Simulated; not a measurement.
A generated cell, not matched to a known phase here, of Cu3Sn: P6₃/mmc (No. 194), hP8, AFLOW prototype A3B_hP8_194_h_c (D0_19, as in Ni3Sn); a = b = 5.5097 Å, c = 4.2753 Å, α = β = 90.00°, γ = 120.00°; Cu 6h (0.311, 0.155, 0.250); Sn 2c (0.333, 0.667, 0.250). Level of theory: r2SCAN (plane waves to 500 eV, PAW, scalar-relativistic). Element references, the lowest calculated here: Sn (Fd-3m), Cu (Fm-3m).

What formation energy of this P6₃/mmc form of Cu3Sn from the elements does r2SCAN give?

0.03 eV/atom.

How does this cell stand against the other phases calculated?

It lies 0.03 eV/atom above their hull: Cu3Sn → 3 Cu + Sn (Sn Fd-3m, Cu Fm-3m) releases that much. A lower structure of this composition may exist.

Hull of the energies calculated here, no anion corrections, zero temperature, no zero-point energy; an uncalculated phase could lie lower. Values are rounded to 0.01 eV/atom. Not shown to be the ambient phase of their composition (a lower form may be missing, and a cell relaxed within its start's symmetry can be a saddle point): Cu3Sn (P6₃/mmc). Spin-orbit coupling is missing from these energies, which matters for elements this heavy. The compounds carry no spin polarisation.
